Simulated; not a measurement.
GeMo2C:
```cif
data_C2Ge2Mo4
_chemical_formula_sum 'Ge2 Mo4 C2'
_space_group_name_H-M_alt 'P63/mmc'
_space_group_IT_number 194
_space_group_name_Hall '-P 6c 2c'
_cell_length_a 3.09939
_cell_length_b 3.09939
_cell_length_c 12.53395
_cell_angle_alpha 90.000
_cell_angle_beta 90.000
_cell_angle_gamma 120.000
loop_
_atom_site_label
_atom_site_type_symbol
_atom_site_symmetry_multiplicity
_atom_site_Wyckoff_symbol
_atom_site_fract_x
_atom_site_fract_y
_atom_site_fract_z
_atom_site_occupancy
Ge1 Ge 2 d 0.66667 0.33333 0.25000 1
Mo1 Mo 4 f 0.33333 0.66667 0.08959 1
C1 C 2 a 0.00000 0.00000 0.00000 1
```

Relaxed at zero pressure with the unnamed program at the PBEsol level (PAW).

The volume is raised by 6 % and shape and atoms relax at that volume. What pressure results, and how do the axes share the change?

-11.6 GPa; a 2.2 %, b 2.2 %, c 1.5 %; the energy rises by 30 meV/atom.

Give the new structure.


Space group P6₃/mmc (No. 194); a = b = 3.167 Å, c = 12.727 Å, α = β = 90.00°, γ = 120.00°

```tsv
atom	site	symmetry	x	y	z
Ge	2d	-6m2	0.6667	0.3333	0.2500
Mo	4f	3m.	0.3333	0.6667	0.0874
C	2a	-3m.	0.0000	0.0000	0.0000
```

The phase is kept; no other phase was compared at this pressure.

Space group P6_3/mmc. The start of the workflow was typed in or built on a structure type; neither database checked (COD, Materials Project) lists it. Whether it is the stable phase at ambient conditions was not checked. The PBEsol relaxation kept the symmetry of its start; whether a distortion lowers the energy is not shown. No spin polarisation was allowed.

Potentials: the earlier of the program's two PAW sets. The files were generated under PBE; for other functionals the program regenerates the frozen cores, and for LDA and PBEsol the local potential too.
